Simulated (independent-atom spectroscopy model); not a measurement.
Simulated: angle-resolved photoelectron peak ratio of a uniform film on a substrate, with effective attenuation lengths from TPP-2M inelastic mean free paths (nominal band gaps) corrected for elastic scattering by the single-scattering albedo, Dirac-Hartree-Slater cross sections, magic-angle geometry in the dipole approximation. Angles are from the surface normal. Film V (5.46 g/cm³) on MgO (3.58 g/cm³), photon energy 1253.6 eV, peaks V 2p3/2 (film) and O 1s (substrate).

Attenuation lengths: 1.24 nm for the film peak in the film, 1.21 nm for the substrate peak in the film and 1.59 nm in the substrate.

**Question.** The model is R = R∞·[1 − exp(−d/(L_f cos θ))]/exp(−d/(L_s cos θ)), with L_f and L_s the lengths of the film and substrate peaks in the film, and R∞ = 2.025 the ratio of the two bulk signals. How thick is the film?

```
emission angle (°)  film/substrate ratio
                 0                  11.5
                10                  11.9
                20                  13.3
                30                  16.2
                40                  22.2
                45                  27.8
                50                  37.1
                55                  54.0
```

**Answer.** d = 2.3 nm. At normal emission 1 − exp(−d/L_f) = 0.845 and exp(−d/L_s) = 0.149, which gives R ≈ 11.5.
